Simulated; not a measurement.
BN (space group Fmm2)

```yaml
crystal:
  lattice:
    - [0.00000, 3.29299, 2.16332]
    - [1.25101, 0.00000, 2.16332]
    - [1.25101, 3.29299, 0.00000]
  atoms:
    - { symbol: B, position: [0.00012, 0.00012, 0.99988] }
    - { symbol: N, position: [0.66658, 0.66658, 0.33342] }
```

The volume is varied about the relaxed value V₀ at fixed cell shape. This BN is layered, so the stress is far from hydrostatic: P is the mean of the three normal stresses and comes almost wholly from strain within the stiff layers. Under hydrostatic pressure the soft layer spacing would shrink first, and the same compression would need much less pressure. The atoms relax within the cell's symmetry.

Level of theory: r2SCAN+rVV10 (plane waves to 500 eV, PAW, scalar-relativistic). k mesh 17×17×17 (Γ-centred), Fermi-Dirac smearing 0.05 eV. Compression counts positive. BN was relaxed with its symmetry unable to fall. This structure of BN comes from the Materials Project and wasn't matched to a measured cell, so whether it has been observed is unchecked; the measured ambient cells at hand have space group No. 186 or 194 or 216.

```tsv
V (Å³/atom)	P (GPa)
8.021	[?]
8.244	22.7
8.466	[?]
8.689	6.7
8.912	0.0
9.135	[?]
9.357	-11.3
9.580	-16.1
9.803	-20.3
```

### Question
What belongs in the gaps?

### Answer

- 8.021, P (GPa): 32.1
- 8.466, P (GPa): 14.2
- 9.135, P (GPa): -6.0

(Under strain, the slope of the energy per volume gives the stress and its curvature an elastic modulus.)
